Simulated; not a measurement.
PaSi (rocksalt structure)

The computed numbers are results of PBEsol, scalar-relativistic (collinear spin) in a plane-wave PAW code at 420 eV, 10×10×10 k-mesh, Gaussian smearing of 0.05 eV; PAW files: the program's generated set soft_2.

```
CELL_PARAMETERS angstrom
0.00000 2.85912 2.85912
2.85912 0.00000 2.85912
2.85912 2.85912 0.00000
ATOMIC_POSITIONS crystal
Pa 0.50000 0.50000 0.50000
Si 0.00000 0.00000 0.00000
```

The start was a prototype's sites filled with these elements, not a measured cell.

Magnetic state: non-magnetic, site spin moments none.

The cell is relaxed to zero pressure at this level.

The cell has space group Fm-3m (read at 0.01 Å). In it the stress is -0.01, -0.01, -0.01, 0.00, 0.00, 0.00 GPa and the largest force component 0.000 eV/Å. Each change below starts from this cell, without further relaxation. Stress is in GPa, positive in compression, in the order xx, yy, zz, yz, xz, xy; energies are counted from the cell above and are free energies with the smearing's entropy, which match forces and stress in a metal.

Task: What happens when atom 2 (Si) is moved by 0.12 Å along x?

Result: The energy changes by 62.3 meV per cell, and the force on it along the shift is -1.050 eV/Å (−F/u = 8.75 eV/Å²). Stress: 1.75, -0.16, -0.16, 0.00, 0.00, 0.00.
| atom | Fx (eV/Å) | Fy | Fz |
| --- | --- | --- | --- |
| Pa1 | 1.050 | 0.000 | 0.000 |
| Si2 | -1.050 | 0.000 | 0.000 |
In a harmonic crystal the energy would rise by −½F·u = ½ × 8.75 × 0.12² eV = 63.0 meV, which matches.

Task: What stress follows from an engineering strain of 2 % in xy, atoms carried along?

Result: -0.02, -0.02, -0.01, 0.00, 0.00, -0.35 GPa; the energy changes by 1.0 meV per cell.
The change of the stress over the strain gives a clamped-atom stiffness of about 17.3 GPa for this component.
In a harmonic crystal the energy would rise by V(½Cε² − σ₀ε), with σ₀ the stress of the unstrained cell, = 1.0 meV, which matches.

Scalar-relativistic only: spin–orbit splittings of the heavy atoms' levels are missing. The starting moments died out; a magnetic state reached from other starts isn't excluded.

Run times: 3 timed runs behind this (inputs of 2 atoms) took 1.9 to 4.2 s of wall time each, on 4 threads (processor not recorded). The program was a development build.
